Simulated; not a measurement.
## Phonons of rocksalt-structured CmBi

The computed numbers are results of PBE+U (U_eff = 2 eV on Cm 5f), scalar-relativistic (collinear spin) in a plane-wave PAW code at 420 eV, Gaussian smearing of 0.15 eV. The datasets are the program's generated set soft_2.

```yaml
crystal:
  lattice:
    - [0.00000, 3.23481, 3.23481]
    - [3.23481, 0.00000, 3.23481]
    - [3.23481, 3.23481, 0.00000]
  atoms:
    - { symbol: Cm, position: [0.50000, 0.50000, 0.50000] }
    - { symbol: Bi, position: [0.00000, 0.00000, 0.00000] }
```

The compound is reported in the structure type of the start.

Moments typed, the run going on from the state of an earlier one (μB, in the order of the atoms): 7.59, 0.0.

The spin moment ends at 7.00 μB for each cell as shown.

Force constants come from finite displacements in a 2×2×2 supercell (the unit cell's 10×10×10 k-mesh, folded to it); the long-range dipole term is not included. Masses typed (u): Cm 247.0. Points in reciprocal vectors of this cell: Γ = (0.000, 0.000, 0.000), X = (0.500, 0.000, 0.500), U = (0.625, 0.250, 0.625), K = (0.375, 0.375, 0.750), L = (0.500, 0.500, 0.500), W = (0.500, 0.250, 0.750).

Is the structure dynamically stable along this path, and where does the spectrum end?

Yes: no branch is imaginary beyond numerical noise. The highest frequency is 104 cm⁻¹, at X. Points that don't fit the supercell are interpolated.

Frequencies at the named points (cm⁻¹, imaginary ones negative):
```tsv
point	ω (cm⁻¹)
Γ	0 0 0 95 95 95
X	35 35 41 96 96 104
U	44 46 59 90 96 104
K	44 46 59 90 96 104
L	63 63 81 81 93 97
W	43 43 71 79 102 102
```

What does the harmonic approximation give for the vibrational free energy, entropy and heat capacity?

Zero-point energy 13.6 meV/atom.
```
T (K)  F_vib (meV/atom)  S (J/K per mole of atoms)  C_V (J/K per mole of atoms)
  100               1.1                       26.4                         22.6
  200             -35.6                       42.8                         24.3
  300             -85.5                       52.7                         24.7
  400            -143.9                       59.8                         24.8
  500            -208.9                       65.4                         24.8
  600            -279.1                       69.9                         24.9
  700            -353.5                       73.7                         24.9
  800            -431.7                       77.0                         24.9
  900            -513.1                       80.0                         24.9
 1000            -597.4                       82.6                         24.9
```

The highest mode, 104 cm⁻¹, is worth 150 K. At 300 K the heat capacity has reached 99 % of the classical limit 3R = 24.9 J/K per mole of atoms, since all modes lie under k_BT.

The crystal is a metal or nearly so; low and unstable modes depend on mesh and smearing.

Cost: 2.1 min on 4 threads of Intel(R) Xeon(R) 6975P-C (Granite Rapids), on a shared host, peak memory 5.4 GiB.

No spin–orbit coupling, a notable omission for heavy elements. Site moments are of spin, integrated over atomic spheres. No antiparallel order was tried.
